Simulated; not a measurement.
## rocksalt-structured CmSb

Method: PBE with spin–orbit coupling; two-component spinors; PAW, 420 eV, Γ-centred 10×10×10 mesh, 0.05 eV Gaussian smearing. The datasets are the program's generated set soft_2.

```yaml
crystal:
  lattice:
    - [0.00000, 3.13986, 3.13986]
    - [3.13986, 0.00000, 3.13986]
    - [3.13986, 3.13986, 0.00000]
  atoms:
    - { symbol: Cm, position: [0.50000, 0.50000, 0.50000] }
    - { symbol: Sb, position: [0.00000, 0.00000, 0.00000] }
```

The cell was built from a prototype; rock salt is the usual structure of such lanthanide and actinide compounds.

Magnetic state: ferromagnetic, site spin moments Cm 5.85 μB, along [001] (Cartesian), which lowers the symmetry.

The cell is relaxed to zero pressure at this level.

Path: Γ–X–U | K–Γ–L–W–X, with Γ = (0.000, 0.000, 0.000), X = (0.500, 0.000, 0.500), U = (0.625, 0.250, 0.625), K = (0.375, 0.375, 0.750), L = (0.500, 0.500, 0.500), W = (0.500, 0.250, 0.750) in reciprocal vectors of the calculation's cell.

Bands as a text map, energy in eV from the Fermi level (dashes), each leg drawn with the same width:
```
  4.86 |  *   *          ***  *      *    *** *     * **        *     
  4.57 |  *  *          **  ****          ***   *  * *****     * *    
  4.29 |               *   *******  **   **    * ***** ** ******  *   
  4.00 |    * *********  ***     **  *    **    ****    ******  *  ***
  3.71 | *   *** ******************   * **     ** ***     * **********
  3.43 |** *** **      ****** * * **  ** **   ** *  ********   ***    
  3.14 |  * *** *     **  **** *** **** * *  **  ********* ****** *   
  2.86 |****** * *  ***  *    **  * ******  **  ****   ****  *   ***  
  2.57 |*****   *****  **      *****  ** ****  **  **     *** *     **
  2.29 |****  **      *       * * **********  **     *************    
  2.00 | ** **   *  **      ** * * **** ***  **       **  ***  ** *** 
  1.71 |****   *************        ****** ***          **   *   *****
  1.43 |********************* ****************************************
  1.14 |*** **********************************************************
  0.86 |*****************************************************  *******
  0.57 |*************************** **********************************
  0.29 |***************************** *** ****************************
  0.00 |---**************------------*---*------------------------****
 -0.29 |     *********               *   **                         **
 -0.57 |***   **      **            * ***                          *  
 -0.86 |****    ******  **         *********                      ****
 -1.14 | *  ********  ********     ** *  ****                   *** **
 -1.43 |  **        ***    ****   ****      ***                ****** 
 -1.71 |              **      *****       ** ************** *******   
 -2.00 |   ***          **    ***  **      **  ******************     
 -2.29 |    * *********************          *************************
 -2.57 |**************************************************************
 -2.86 |************************** ***********************************
        Γ         X         UK         Γ         L         W         X
```

(1) By these bands, is it a metal or an insulator, and if it has a gap, where are the band edges on this path?

Answer:

(1) A metal: bands cross the Fermi level.

Formal charges Cm³⁺, Sb³⁻ leave Cm³⁺ with an open 5f⁷ shell. The run still finds no gap: within 0.1 eV of the Fermi level the projected states are 48 % Cm 6d, 30 % Sb 5p, 20 % Cm 5f.

Without a U the 5f levels of Cm lie too near the Fermi level, so their share of the states there, and what hangs on it, is overstated. Site moments are of spin, integrated over Gaussian weights of 0.5 Å, which gives about a tenth less on f atoms than spheres do. No antiparallel order was tried.

The open shells may stand above their lowest state.

On the Cm 5f shell the spin moment is 6.46 μB and the orbital moment 0.25 μB, parallel to it, 6.71 μB net (projected on atomic orbitals, along the moments' axis).

The run behind this (2 atoms in its input, 3 SCF iterations) took 2.1 min of wall time on 4 threads of Arm Neoverse V1. The command was `dft run input.yaml --threads 4 --pin off --max-ram 6144MiB --backend cpu --events-out ev --progress --plain --runs-dir out`. The host was shared with other jobs. The program was a development build.
